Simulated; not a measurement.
Cu₃N (ReO3 type, space group Pm-3m)

```
CELL_PARAMETERS angstrom
      3.78721     0.00000     0.00000
      0.00000     3.78721     0.00000
      0.00000     0.00000     3.78721
ATOMIC_POSITIONS crystal
  N  0.00000 0.00000 0.00000
  Cu 0.50000 0.00000 0.00000
  Cu 0.00000 0.00000 0.50000
  Cu 0.00000 0.50000 0.00000
```

The slice is a {110} plane (indices of the conventional cell) through the point (0.000, 0.500, 0.000) (fractional), spanned by u = [100] and v = [011] in vectors of this cell: u (3.79 Å) and v (5.36 Å, at 90° to u). It covers one period; positions are fractions (u, v).

The numbers are results of r2SCAN (plane waves to 500 eV, PAW, scalar-relativistic), not measurements. k mesh 9×9×9. These are valence fields of a PAW run, semicore shells included where kept as valence: close to a nucleus they are smooth pseudo fields. Cu3N is run without spin polarisation. Cu3N was relaxed with its symmetry unable to fall.

Problem. Predict the map of the electrostatic potential energy of an electron, from the cell's mean on the slice.

Solution. 
| v \ u | 0.00 | 0.13 | 0.26 | 0.39 | 0.52 | 0.65 | 0.78 | 0.91 |
|---|---|---|---|---|---|---|---|---|
| 0.88 | x | <1.0 | 5.7 | 8.2 | 8.5 | 7.8 | 3.5 | x |
| 0.75 | 5.6 | 6.7 | 8.0 | 7.9 | 7.7 | 8.1 | 7.7 | 6.1 |
| 0.62 | x | <1.0 | 5.7 | 8.2 | 8.5 | 7.8 | 3.5 | x |
| 0.50 | x | x | 1.2 | 8.3 | 9.0 | 7.3 | <1.0 | x |
| 0.38 | x | <1.0 | 5.7 | 8.2 | 8.5 | 7.8 | 3.5 | x |
| 0.25 | 5.6 | 6.7 | 8.0 | 7.9 | 7.7 | 8.1 | 7.7 | 6.1 |
| 0.12 | x | <1.0 | 5.7 | 8.2 | 8.5 | 7.8 | 3.5 | x |
| 0.00 | x | x | 1.2 | 8.3 | 9.0 | 7.3 | <1.0 | x |

Values: electrostatic potential energy of an electron, from the cell's mean, in eV. Points within 0.8 Å of a nucleus are blanked (x), as the pseudised field means little there. Values under 1 eV are set to 1. The zero, the cell's mean, hangs on the PAW cores.
